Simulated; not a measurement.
LaMnO₃:
```cif
data_La2Mn2O6
_chemical_formula_sum 'La2 Mn2 O6'
_space_group_name_H-M_alt 'P 1'
_space_group_IT_number 1
_cell_length_a 5.42238
_cell_length_b 5.42238
_cell_length_c 5.42238
_cell_angle_alpha 60.924
_cell_angle_beta 60.924
_cell_angle_gamma 60.924
loop_
_space_group_symop_operation_xyz
  'x, y, z'
loop_
_atom_site_label
_atom_site_type_symbol
_atom_site_fract_x
_atom_site_fract_y
_atom_site_fract_z
_atom_site_occupancy
La1 La 0.75000 0.75000 0.75000 1
La2 La 0.25000 0.25000 0.25000 1
Mn1 Mn 0.50000 0.50000 0.50000 1
Mn2 Mn 0.00000 0.00000 0.00000 1
O1 O 0.30731 0.75000 0.19269 1
O2 O 0.69269 0.25000 0.80731 1
O3 O 0.19269 0.30731 0.75000 1
O4 O 0.80731 0.69269 0.25000 1
O5 O 0.75000 0.19269 0.30731 1
O6 O 0.25000 0.80731 0.69269 1
```
The run started spin-polarised and ended ferromagnetic.

Relaxed with PBEsol.

Task: Which orbitals make up the states near the Fermi level in plane-wave PAW PBEsol?

Result: Within 0.5 eV of the Fermi level: Mn 3d 73 %, O 2p 16 %. Projections are on Löwdin-orthogonalised atomic valence shells; empty p or d shells of many metals are not among them.

Task: Tabulate the density of states.

Result: States/eV per cell of 10 atoms, in 0.25 eV bins, energy from the Fermi level.

```
E (eV)  total   O 2p  La 4f  Mn 3d
------  -----  -----  -----  -----
-7.85    2.67   1.90   0.02   0.31
-7.60    3.82   2.64   0.03   0.58
-7.35    4.21   3.00   0.03   0.49
-7.10    5.83   3.69   0.03   1.43
-6.85    5.95   3.67   0.03   1.61
-6.60    7.02   4.65   0.04   1.43
-6.35    9.21   6.50   0.06   1.36
-6.10   16.99  11.61   0.09   3.42
-5.85   10.25   7.17   0.09   1.85
-5.60    5.28   3.51   0.05   1.02
-5.35    8.09   5.60   0.08   1.29
-5.10    5.46   3.94   0.09   0.74
-4.85    5.24   3.94   0.09   0.59
-4.60    6.31   4.88   0.14   0.65
-4.35    6.08   4.83   0.16   0.56
-4.10    9.44   7.73   0.24   0.73
-3.85   10.52   8.76   0.25   0.71
-3.60    9.00   7.75   0.19   0.40
-3.35    7.61   6.55   0.11   0.42
-3.10    4.95   4.16   0.06   0.45
-2.85    1.31   0.52   0.01   0.74
-2.60    1.93   0.61   0.02   1.24
-2.35    3.07   0.88   0.03   2.04
-2.10    5.97   1.54   0.07   4.09
-1.85    7.87   2.11   0.06   5.30
-1.60    3.22   0.94   0.03   2.11
-1.35    0.12   0.04   0.00   0.07
-1.10    1.17   0.22   0.00   0.84
-0.85    1.59   0.33   0.01   1.09
-0.60    1.79   0.40   0.01   1.19
-0.35    1.25   0.32   0.01   0.80
-0.10    2.43   0.35   0.07   1.84
0.15     2.92   0.45   0.10   2.18
0.40     3.65   0.54   0.17   2.70
0.65     5.57   0.87   0.32   4.02
0.90     7.10   1.01   0.42   5.25
1.15     8.11   1.12   0.56   5.97
1.40     2.36   0.54   0.32   1.34
1.65     4.94   0.56   1.33   2.14
1.90    23.88   0.96  18.43   2.61
2.15    47.20   1.05  42.42   2.17
2.40    44.43   1.50  40.23   1.60
2.65     2.12   0.28   0.86   0.77
2.90     3.21   0.48   0.85   1.02
3.15     2.99   0.48   0.53   0.84
```

Space group R-3c. The first step of the workflow began from a Materials Project structure, measured or hypothetical; the Crystallography Open Database files this formula in space group No. 167, but the cells were not matched. It is not the ambient phase of stoichiometric LaMnO₃, which is an orthorhombic, Jahn–Teller-distorted insulator, A-type antiferromagnetic at low temperature. Symmetry was held in the PBEsol relaxation; whether a distortion lowers the energy is not shown. The final state is ferromagnetic, chosen from 5 collinear starts compared on coarse meshes (ties went to the first, and starts can fall back to one state), not a proven ground state. No Hubbard U is applied. The metallic result holds for this ferromagnetic rhombohedral cell, which has no Jahn–Teller distortion; semilocal functionals without U, or a wrong spin order, can also close a gap. Spin–orbit coupling is left out wherever it is not named.

Potentials: the later of the program's two PAW sets.
